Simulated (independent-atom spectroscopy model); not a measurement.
## NaCoF₄: electron backscattering and penetration

Material: NaCoF₄, density 3.349 g/cm³ (from a DFT-relaxed cell). Monte Carlo simulation with 6000 electron tracks, free-atom Dirac elastic cross sections and the Joy-Luo stopping power; no straggling, secondaries or channelling.

Beam tilt 45° from the normal.

```tsv
beam (keV)	backscatter coefficient	mean exit energy / beam energy	depth holding 99 % of tracks (nm)	median deposition depth (nm)	radius holding 90 % of exits (nm)
3	0.29	0.65	110	31	70
15	0.30	0.66	1500	480	1100
25	0.29	0.67	3700	1100	2600
```

Run: 1.1 s of CPU time on 1 thread of Intel(R) Xeon(R) Processor @ 2.60GHz (shared host), peak memory 0.87 GiB.
